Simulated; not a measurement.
CdF₂ (fluorite, space group No. 225) at seven volumes, the unnamed program at the PBEsol level (PAW), scaled uniformly. One row is withheld.

```
V (Å³/atom)  P (GPa)  gap on the k-mesh (eV)
-----------  -------  ----------------------
11.835         12.83                    3.30
12.225          7.78                    3.18
12.616          3.55                    3.08
13.006          0.00                    2.97
13.396         -2.98                    2.87
13.786         -5.48                    2.77
14.176             ?                       ?
```

Q: Fit the shown pressures and predict the withheld one.

A: Third-order Birch–Murnaghan: P = (3/2)B₀(x^(7/2) − x^(5/2))[1 + (3/4)(B′ − 4)(x − 1)] with x = (V₀/V)^(2/3). Least squares on the six rows gives V₀ = 13.006 Å³/atom, B₀ = 108.2 GPa, B′ = 4.82. At V = 14.176, x = 0.9442 and P = -7.58 GPa. The run itself gave -7.57 GPa.

Q: Do the same for the gap.

A: A parabola in y = ln(V/V₀) gives E_g = 2.97 + (-3.4)y + (0)y² eV; at y = 0.0861 that is 2.68 eV. The run gave 2.68 eV.

Space group Fm-3m (fluorite). The PBEsol relaxation kept the symmetry of its start. Spin–orbit coupling is left out wherever it is not named.

Potentials: the earlier of the program's two PAW sets. The files were generated under PBE; for other functionals the program regenerates the frozen cores, and for LDA and PBEsol the local potential too.
